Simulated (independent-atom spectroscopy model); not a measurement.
## Angle-resolved photoemission from 0.98 nm In on Si

Model calculation of the angle-resolved photoelectron peak ratio of a uniform film on a substrate, with effective attenuation lengths from TPP-2M inelastic mean free paths (nominal band gaps) corrected for elastic scattering by the single-scattering albedo, Dirac-Hartree-Slater cross sections, magic-angle geometry in the dipole approximation. Angles are from the surface normal. Film In (6.75 g/cm³) on Si (2.33 g/cm³), photon energy 1486.7 eV, peaks In 3d5/2 (film) and Si 2s (substrate).

Attenuation lengths: 2.03 nm for the film peak in the film, 2.51 nm for the substrate peak in the film and 2.75 nm in the substrate.

The ratio is R = R∞·[1 − exp(−d/(L_f cos θ))]/exp(−d/(L_s cos θ)), with L_f and L_s the first two lengths and R∞ = 7.161 the ratio of the bulk signals, which holds the third.

```csv
emission angle (°),film/substrate ratio
0,4.06
10,4.13
20,4.36
30,4.81
40,5.58
45,6.16
50,6.95
55,8.06
```
